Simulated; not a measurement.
Values for one crystal, relaxed and computed with PBEsol (plane waves, PAW); other levels are named.

| Item | Result |
|---|---|
| Volume per atom | 11.05 Å³ |
| Electronic character | metallic (no gap) |
| Debye temperature from the elastic constants | 627 K |
| Young's modulus | 304 GPa |
| Hill bulk and shear moduli | 220 and 120 GPa |
| Zone-centre stability | no imaginary mode at Γ |
| Bulk modulus (Birch–Murnaghan fit) | 2200 kbar |

**Question.** Pick the material that matches.
A) SrCo2P2, I4/mmm (P on 4e, Sr on 2a, Co on 4d)
B) CoTe, NiAs type
C) TaP, P-6m2 (Ta on 1e, P on 1b)
D) CoP, Pnma (Co on 4c, P on 4c)

**Answer.** D, CoP, Pnma (Co on 4c, P on 4c)

The workflow started from a Materials Project entry (that database holds measured and hypothetical structures alike); the Crystallography Open Database files this formula in space group No. 62, but the cells were not matched. Whether it is the stable phase at ambient conditions was not checked. Symmetry was held in the PBEsol relaxation. No spin polarisation was allowed. As this level gives no gap, shear constants depend on the k-mesh and smearing (Fermi–Dirac, 0.1 eV here). On the denser mesh and wider smearing of the elastic run this cell carries a stress of 0.5 GPa.

Potentials: the later of the program's two PAW sets.
